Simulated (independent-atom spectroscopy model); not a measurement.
**Simulated characterisation of EuAl₂Ge₂**

Density 5.179 g/cm³ (from a cell in the Crystallography Open Database); formula mass 351 g/mol; mass fractions Eu 43.3 %, Al 15.4 %, Ge 41.3 %.

**Electron-excited X-ray lines.** Calculated thin-foil intensities (RBEB ionisation, xraylib yields and rates) for an ideal detector. Only a fixed set of main lines is modelled (Kα, Kβ; from Sc Lℓ, Lη, Lα, Lβ1-4,6,15, Lγ1-3; from Gd Mα and Mβ, which are rough), and Siegbahn partners within 80 eV are merged at their weighted mean. Lines under 0.5 % are left out.

Conditions: 100 keV beam, spectrum up to 10 keV.

```csv
energy (keV),assignment,relative intensity
1.037,Ge Lℓ,4.9
1.068,Ge Lη,1.9
1.188,"Ge Lα1,2",100.0
1.219,Ge Lβ1,42.3
1.291,"Ge Lβ3,4",5.5
1.487,"Al Kα1,2",80.6
1.554,"Al Kβ1,3",1.1
5.177,Eu Lℓ,1.7
5.817,Eu Lη,0.51
5.843,"Eu Lα1,2",42.6
6.438,Eu Lβ4,2.8
6.457,Eu Lβ1,18.7
6.571,Eu Lβ3,4.0
6.844,"Eu Lβ2,15",7.1
7.484,Eu Lγ1,3.2
7.784,"Eu Lγ2,3",1.6
9.876,"Ge Kα1,2",71.3
```

**X-ray fluorescence.** Simulated primary fluorescence of a thick homogeneous sample (Sherman equation, xraylib cascade cross sections); no secondary enhancement or detector response. Only a fixed set of main lines is modelled (Kα, Kβ; from Sc Lℓ, Lη, Lα, Lβ1-4,6,15, Lγ1-3; from Gd Mα and Mβ, which are rough), and Siegbahn partners within 80 eV are merged at their weighted mean. Lines under 1 keV or 0.3 % are left out.

Conditions: 30 keV photons, incidence 45°, take-off 45° from the surface.

| energy (keV) | assignment | relative intensity | depth (μm) |
| --- | --- | --- | --- |
| 5.843 | Eu Lα1,2 | 8.9 | 6.8 |
| 6.438 | Eu Lβ4 | 1.8 | 8.6 |
| 6.457 | Eu Lβ1 | 7.3 | 8.7 |
| 6.571 | Eu Lβ3 | 2.7 | 9.0 |
| 6.844 | Eu Lβ2,15 | 2.2 | 10 |
| 7.484 | Eu Lγ1 | 0.97 | 6.7 |
| 7.784 | Eu Lγ2,3 | 0.72 | 5.8 |
| 9.876 | Ge Kα1,2 | 100.0 | 9.1 |
| 10.980 | Ge Kβ1,3 | 18.5 | 12 |
| 11.101 | Ge Kβ2 | 0.41 | 12 |

The depth is the 1/e sampling depth of each line in this geometry.

**Photoelectron survey.** Simulated survey. Each area is atoms × Dirac-Hartree-Slater cross section × dipole angular factor (unpolarised light) × TPP-2M mean free path, with flat transmission and tabulated elemental binding energies, so there are no chemical shifts. The TPP-2M gap parameter is set to 0, which shortens the paths if the solid is an insulator. At this photon energy non-dipole terms are ignored and TPP-2M is extrapolated. Listed are full shells bound by more than 14 eV, with kinetic energy above 150 eV and area above 1 % of the strongest (a doublet is listed only if both partners pass the cuts on binding and kinetic energy, and then whole if its stronger partner passes 1 %); Auger lines and the 2s levels of N, O and F are left out, and shallow levels are bands in real solids.

Conditions: photon energy 9251.7 eV, 60° between source and analyser.

```tsv
binding energy (eV)	assignment	relative intensity
22.0	Eu 5p	2.3
32.0	Eu 5s	1.3
117.8	Al 2s	1.8
120.8	Ge 3p3/2	3.8
124.9	Ge 3p1/2	2.1
127.7	Eu 4d5/2	3.8
133.0	Eu 4d3/2	2.9
180.1	Ge 3s	7.5
257.0	Eu 4p3/2	10.6
284.0	Eu 4p1/2	6.2
360.0	Eu 4s	7.3
1127.5	Eu 3d5/2	18.1
1158.6	Eu 3d3/2	13.5
1217.0	Ge 2p3/2	25.6
1248.1	Ge 2p1/2	14.1
1414.6	Ge 2s	44.0
1481.0	Eu 3p3/2	43.8
1559.0	Al 1s	24.3
1614.0	Eu 3p1/2	25.3
1800.0	Eu 3s	25.8
6977.0	Eu 2p3/2	100.0
7617.0	Eu 2p1/2	45.7
8052.0	Eu 2s	24.2
```

**X-ray optical constants.** Computed refractive index n = 1 − δ + iβ (Henke tables, independent atoms, no near-edge structure). The attenuation length counts photoabsorption alone, and no critical angle is given where β exceeds 0.3 δ.

```csv
hν (eV),δ,β,attenuation length (μm),critical angle (°)
91.84,9.475e-03,2.699e-02,0.0398,–
93.4,9.420e-03,2.655e-02,0.0398,–
277,6.734e-03,4.250e-03,0.0838,–
328,5.114e-03,2.698e-03,0.111,–
676.8,1.368e-03,3.425e-04,0.426,3.00
5414.7,3.075e-05,2.159e-06,8.44,0.449
6410,2.149e-05,1.167e-06,13.2,0.376
12200,6.172e-06,5.711e-07,14.2,0.201
```

The total electron density is 1.36 per Å³.
